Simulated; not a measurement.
Input:

Input:
```yaml
crystal:
  lattice:
    - [-1.6296099127, 1.6296099127, 3.6216547318]
    - [1.6296099127, -1.6296099127, 3.6216547318]
    - [1.6296099127, 1.6296099127, -3.6216547318]
  atoms:
    - { symbol: Be, position: [0.75, 0.25, 0.5] }
    - { symbol: Be, position: [0.25, 0.75, 0.5] }
    - { symbol: Be, position: [0.5, 0.5, 0.0] }
    - { symbol: Ir, position: [0.0, 0.0, 0.0] }
kpoints:
  mp_grid: { grid: [18, 18, 18] }
hamiltonian:
  xc: r2scan
  pseudopotentials: { kind: paw }
scf:
  occupations: { method: gaussian, width: 0.1 }
relax:
  f_tol: 0.01
  max_steps: 60
  cell: { stress_tol: 0.03 }
output: { eigenvalues: true }
```

Output (shortened):

```
Pseudopotential: Be, paw, valence charge 2
Pseudopotential: Ir, paw, valence charge 17
Functional definition: r2SCAN
Crystal: 4 atoms, lattice volume = 38.471 Å³
Basis set: ecut = 500 eV, 997 PW (Γ), exchange–correlation on 128×128×128 points (64 copies of the dense FFT grid, shifted against one another)
Bands: 16, of which v1, the nominal top of the filled ones, is band 12 counted from 1 (11 counted from 0)
Symmetry: 16 space group operations
Space group: I4/mmm (ITA 139), of the structure as read, at distance tolerance 3.4e-5 Å
k-points: 480 of 5832
SCF iter   1: F=—  HF=-12230.599268 eV  |F-HF|=—  |Δ(HF+E_count)|=         —  Δρ=1.21e-2  dr2=8.53e-2  dr2_τ=1.22e-1  ethr=1.77e-3  ⟨swp⟩=5.8  Hψ=39509  notcnv=0
preconditioner: auto → Kerker (q_TF=auto, 2.504 Å⁻¹)
SCF iter   2: F=—  HF=-12230.634914 eV  |F-HF|=—  |Δ(HF+E_count)|=   3.56e-2  Δρ=4.59e-3  dr2=7.42e-3  dr2_τ=3.54e-3  ethr=3.71e-4  ⟨swp⟩=2.2  Hψ=17026  notcnv=0  defer=174
SCF iter   3: F=—  HF=-12230.634908 eV  |F-HF|=—  |Δ(HF+E_count)|=   5.71e-6  Δρ=2.49e-3  dr2=2.47e-3  dr2_τ=8.21e-5  ethr=3.23e-5  ⟨swp⟩=1.0  Hψ=7506  notcnv=0  defer=174
SCF iter   4: F=—  HF=-12230.634306 eV  |F-HF|=—  |Δ(HF+E_count)|=   6.02e-4  Δρ=3.14e-4  dr2=2.13e-5  dr2_τ=4.20e-6  ethr=1.07e-5  ⟨swp⟩=2.2  Hψ=11139  notcnv=0  defer=174
SCF iter   5: F=—  HF=-12230.634315 eV  |F-HF|=—  |Δ(HF+E_count)|=   8.75e-6  Δρ=3.26e-5  dr2=5.52e-7  dr2_τ=2.33e-7  ethr=9.28e-8  ⟨swp⟩=2.6  Hψ=12104  notcnv=0  defer=174
SCF iter   6: F=-12230.634315 eV  HF=-12230.634315 eV  |F-HF|=6.19e-9  |Δ(HF+E_count)|=   8.58e-8  Δρ=8.23e-6  dr2=2.78e-8  dr2_τ=1.44e-9  ethr=4.35e-10  ⟨swp⟩=6.3  Hψ=33708  notcnv=0
SCF 1 converged in 6 iterations: F = -12230.634315 eV  dr2 = 2.78e-8
relax step   1: F+E_penalty+E_count = -12230.63431497 eV  Δ(F+E_penalty+E_count) = +0.000e0 eV  max|allowed force component| = 8.674e-18 eV/Å  Δτ_max = 0.0000 Å  P = -0.047 GPa  Ω = 38.471 Å³  (6 SCF iters, dr2 threshold 1.00e-7 eV, accepted)
Crystal: 4 atoms, lattice volume = 38.460 Å³
iter 1 solved again at ethr=7.46e-9 eV; its pass at ethr=3.10e-3 eV (dr2=1.71e-6 eV) is discarded
SCF iter   1: F=—  HF=-12230.634319 eV  |F-HF|=—  |Δ(HF+E_count)|=         —  Δρ=4.82e-5  dr2=1.79e-6  dr2_τ=7.39e-6  ethr=7.46e-9  ⟨swp⟩=2.1  Hψ=44544  notcnv=0
preconditioner: auto → Kerker (q_TF=auto, 2.504 Å⁻¹)
SCF iter   2: F=—  HF=-12230.634323 eV  |F-HF|=—  |Δ(HF+E_count)|=   4.18e-6  Δρ=2.05e-5  dr2=3.50e-7  dr2_τ=4.91e-8  ethr=7.46e-9  ⟨swp⟩=2.0  Hψ=11727  notcnv=0
SCF iter   3: F=—  HF=-12230.634323 eV  |F-HF|=—  |Δ(HF+E_count)|=   6.50e-8  Δρ=9.32e-6  dr2=6.57e-8  dr2_τ=2.81e-9  ethr=1.52e-9  ⟨swp⟩=1.2  Hψ=8478  notcnv=0
SCF iter   4: F=-12230.634323 eV  HF=-12230.634323 eV  |F-HF|=1.64e-9  |Δ(HF+E_count)|=   1.98e-8  Δρ=1.85e-6  dr2=2.50e-9  dr2_τ=5.15e-10  ethr=1.40e-10  ⟨swp⟩=4.0  Hψ=24273  notcnv=0
SCF 2 converged in 4 iterations: F = -12230.634323 eV  dr2 = 2.50e-9
relax step   2: F+E_penalty+E_count = -12230.63432287 eV  Δ(F+E_penalty+E_count) = -7.899e-6 eV  max|allowed force component| = 2.082e-17 eV/Å  Δτ_max = 0.0000 Å  P = +0.008 GPa  Ω = 38.460 Å³  energy of the carried Pulay correction = +3.599e-6 eV  (4 SCF …
Crystal: 4 atoms, lattice volume = 38.460 Å³
iter 1 solved again at ethr=1.61e-8 eV; its pass at ethr=3.10e-3 eV (dr2=3.70e-6 eV) is discarded
SCF iter   1: F=—  HF=-12230.634319 eV  |F-HF|=—  |Δ(HF+E_count)|=         —  Δρ=2.18e-6  dr2=2.62e-9  dr2_τ=1.67e-9  ethr=1.61e-8  ⟨swp⟩=3.8  Hψ=62608  notcnv=0
preconditioner: auto → Kerker (q_TF=auto, 2.504 Å⁻¹)
SCF iter   2: F=—  HF=-12230.634320 eV  |F-HF|=—  |Δ(HF+E_count)|=   1.41e-6  Δρ=1.14e-6  dr2=7.44e-10  dr2_τ=6.26e-11  ethr=1.14e-11  ⟨swp⟩=2.1  Hψ=12669  notcnv=0
SCF iter   3: F=—  HF=-12230.634320 eV  |F-HF|=—  |Δ(HF+E_count)|=  1.33e-10  Δρ=4.45e-7  dr2=1.65e-10  dr2_τ=2.45e-11  ethr=3.23e-12  ⟨swp⟩=2.1  Hψ=10367  notcnv=0
SCF iter   4: F=-12230.634320 eV  HF=-12230.634320 eV  |F-HF|=5.46e-12  |Δ(HF+E_count)|=  2.91e-11  Δρ=8.88e-8  dr2=1.90e-12  dr2_τ=4.49e-13  ethr=1.00e-12  ⟨swp⟩=4.1  Hψ=33786  notcnv=0
SCF 3 converged in 4 iterations: F = -12230.634320 eV  dr2 = 1.90e-12
relax step   3: F+E_penalty+E_count = -12230.63431994 eV  Δ(F+E_penalty+E_count) = +2.930e-6 eV  max|allowed force component| = 1.561e-17 eV/Å  Δτ_max = 0.0000 Å  P = +0.008 GPa  Ω = 38.460 Å³  stress off target by 1.72e-2 GPa  SCF on the basis re-selected at …
basis re-selected at this cell: Δ(F+E_penalty+E_count) = +2.930e-6 eV, ΔP = +0.000 GPa vs the last step
the relaxation is at rest under the 16 symmetry operations that the run kept from its start: a minimum is not shown …
SCF converged after 4 iterations
Stability not checked: this state was not tested for a lower state beside it, because too few of the mixer's solves of this state at the end of the SCF gave a …
Free energy (F): -12230.634320 eV
Harris-Foulkes:  -12230.634320 eV  (|F-HF|=5.46e-12)
Internal energy: -12230.629885 eV  (E = F + TS)
E sigma→0 (E₀):  -12230.632102 eV
Entropy (-TS):   -0.004435 eV (-1.109 meV/atom)
Fermi energy:    13.995065 eV
--- Per-component energies (eV) ---
  E_band       = -236.085343
  E_kinetic    = 685.921816
  E_local      = -1914.373054  (includes V_loc(G=0)·N_el)
  E_nonlocal   = 86.768344
  E_hartree    = 764.251261
  E_xc         = -313.167361
  E_vxc        = -403.065871  (∫ρ·V_xc dr)
  E_paw        = -9432.713277  (= ΣΔE_a)
  E_vpaw       = -244.171159  (= ΣTr[D̂ρ^β])
  E_aug_tail   = -0.000029  (compensation charges beyond the density's cutoff)
  E_vtau       = 24.332102  (kinetic-family band-sum trace: ∫τ·v_τ [+ j·A + Jᵃ·Aᵃ] dr)
  E_ewald      = -2106.964611
  E_core_change = -0.352975  (= ΣΔE_core)
  E_smearing   = -0.004435  (= −TS)
  E_closure    =  0.000000  (closes the sum)
  Σ components = -12230.634320   (vs F -12230.634320, Δ=0.00e0)
  [band-id]    e_kinetic+e_local+e_nonlocal+2·e_hartree+e_vxc+e_vpaw+e_augmentation_tail+e_vtau = -236.085329   (vs E_band -236.085343, Δ=1.40e-5)
--- Forces (eV/Å), atoms counted from 1 ---
  atom   1  Be     0.00000000     0.00000000     0.00000000
  atom   2  Be     0.00000000     0.00000000     0.00000000
  atom   3  Be     0.00000000     0.00000000     0.00000000
  atom   4  Ir     0.00000000     0.00000000     0.00000000
  max |Σ_I F_I| component: 2.08e-17 eV/Å
--- Stress (GPa, compression-positive) ---
        0.003298       0.000000       0.000000
        0.000000       0.003298       0.000000
        0.000000       0.000000       0.017199
  P = ⅓ Tr σ = 0.0079 GPa (0.079 kbar)
--- Band table (eV; the first three rows and the last of 480) ---
  k-point 0: bands = ["-80.1831", "-36.4880", "-36.4880", "-36.4732", "2.5321", "8.8160", "9.2253", "10.1454", "10.1454", "11.7769", "11.8631", "17.6799", "17.6799", "19.8941", "19.8941", "20.3470"]
  k-point 1: bands = ["-80.1830", "-36.4899", "-36.4898", "-36.4729", "2.6239", "8.8438", "9.2670", "9.9011", "10.0873", "11.6597", "12.1405", "17.6551", "17.7912", "18.6333", "19.8832", "21.3932"]
  k-point 2: bands = ["-80.1827", "-36.4954", "-36.4951", "-36.4720", "2.8969", "8.9310", "9.3869", "9.4797", "9.9252", "11.1478", "12.8973", "17.3189", "17.5380", "18.0347", "19.8731", "21.4415"]
  k-point 479: bands = ["-80.1831", "-36.4888", "-36.4888", "-36.4773", "4.5895", "5.9999", "8.9135", "11.0253", "11.6102", "11.6102", "11.9376", "13.9170", "13.9170", "21.4961", "22.1234", "22.5049"]
--- Relaxed structure (2 steps of the walk, 2 accepted, 1 SCFs on fresh bases) ---
  F+E_penalty+E_count = -12230.63431994 eV   max|allowed force component| = 1.561e-17 eV/Å   (the final SCF, on the basis selected at the relaxed cell)
  cell:  # Å, volume = 38.4597 Å³
    - [-1.6296808122462179, 1.6296808122462179, 3.6202648608647765]
    - [1.6296808122462179, -1.6296808122462179, 3.6202648608647765]
    - [1.6296808122462179, 1.6296808122462179, -3.6202648608647765]
  atoms:
    - { symbol: Be, position: [0.7499999999999999, 0.25, 0.5] }
    - { symbol: Be, position: [0.25, 0.7499999999999999, 0.5] }
    - { symbol: Be, position: [0.49999999999999994, 0.49999999999999994, 0.0] }
    - { symbol: Ir, position: [0.0, 0.0, 0.0] }
```

Cost: around 90 core-seconds (rough) on shared cores.

The workflow started from a Materials Project entry (that database holds measured and hypothetical structures alike); the Crystallography Open Database copy checked does not list it. The atoms are ordered as in Al₃Ti (D0₂₂), on a face-centred lattice that is stretched along c, so it stays tetragonal even with Be and Ir taken as one species. Its standing as an ambient phase is unchecked. The cell was relaxed with r²SCAN under the symmetry of its start; its stability against distortions is not shown here. The run is not spin-polarised. Scalar-relativistic: spin–orbit coupling is off unless named, which matters more the heavier the elements.

Potentials: the later of the program's two PAW sets.

The program is a plane-wave DFT code.
